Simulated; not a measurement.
With PBE (plane waves, PAW), Ba in the nearly bcc (W type) structure (Fmmm, very nearly tetragonal I4/mmm) relaxes to a = 5.018 Å, c = 5.027 Å in the nearly tetragonal body-centred cell.

Electronic character: metallic (no gap). Gap from PBE with spin–orbit coupling: none (metallic).

The bulk modulus is 8.5 GPa.

The cell lies within 0.08 Å of space group Im-3m (bcc (W type)), so the lower symmetry may be a remainder of the relaxation. Symmetry was held in the PBE relaxation. Axis ratios of metals converge slowly with the k-mesh, so a and c are less sure than the volume. Spin–orbit coupling is left out wherever it is not named.

Potentials: the later of the program's two PAW sets.
